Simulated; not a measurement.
TiS2 (CdI2 type)

```
CELL_PARAMETERS angstrom
      3.40998     0.00000     0.00000
     -1.70499     2.95313     0.00000
      0.00000     0.00000     5.74070
ATOMIC_POSITIONS crystal
  Ti 0.00000 0.00000 0.00000
  S  0.33333 0.66667 0.24491
  S  0.66667 0.33333 0.75509
```

Grid over V/V₀ and (c/a)/(c/a)₀, subscript 0 meaning the relaxed cell; the conventional c axis lies along z; no internal relaxation.

Level of theory: r2SCAN+rVV10 (plane waves to 500 eV, PAW, scalar-relativistic). k mesh 16×16×8 (Γ-centred), Fermi-Dirac smearing 0.05 eV. The energy includes the smearing's −TS. Stress and pressure are positive under compression. As the atoms are clamped, bonds stretch with the cell, which overstates energies and stresses. As the smearing reaches across the gap at some points, the response to shear is sensitive to the k mesh, so small differences along c/a are uncertain. TiS2 is run without spin polarisation. TiS2 was relaxed with its symmetry unable to fall. ΔE is measured from the relaxed starting cell.

ΔE (meV/atom), with V/V₀ across and (c/a)/(c/a)₀ down:

```
(c/a)/(c/a)₀ \ V/V₀  0.920  0.947  0.973  1.000  1.027  1.053  1.080
-------------------  -----  -----  -----  -----  -----  -----  -----
0.920                   66     41     28     25     30     44     64
0.947                   54     29     15     11     16     29     49
0.973                   48     22      7      3      7     20     39
1.000                   46     20      5      0      4     16     36
1.027                   50     23      8      3      7     19     37
1.053                   58     31     16     11     14     26     45
1.080                   72     44     29     23     27     39     57
```

P (GPa), with V/V₀ across and (c/a)/(c/a)₀ down:

```tsv
(c/a)/(c/a)₀ \ V/V₀	0.920	0.947	0.973	1.000	1.027	1.053	1.080
0.920	9.8	5.9	2.5	-0.4	-3.0	-5.3	-7.3
0.947	10.0	6.1	2.7	-0.3	-2.9	-5.1	-7.1
0.973	10.2	6.3	2.9	-0.1	-2.7	-5.0	-7.0
1.000	10.3	6.4	3.0	0.0	-2.6	-4.9	-6.9
1.027	10.4	6.5	3.1	0.1	-2.5	-4.8	-6.8
1.053	10.5	6.6	3.2	0.2	-2.5	-4.8	-6.8
1.080	10.5	6.6	3.2	0.2	-2.4	-4.7	-6.7
```

Key numbers:

- Modulus against c/a change at fixed volume, (3/4V)·∂²E/∂(ln c/a)² (fit, atoms clamped) = 47 GPa, an upper bound as the atoms could relax
- Lowest place on the grid = V/V₀ = 1.000, (c/a)/(c/a)₀ = 1.000 (0 meV/atom)
- Highest place on the grid = V/V₀ = 0.920, (c/a)/(c/a)₀ = 1.080 (72 meV/atom)

The 49 points together took very roughly 30 core-minutes.

(A scan under strain: stresses follow from slopes of the energy per volume, elastic moduli from its curvatures.)
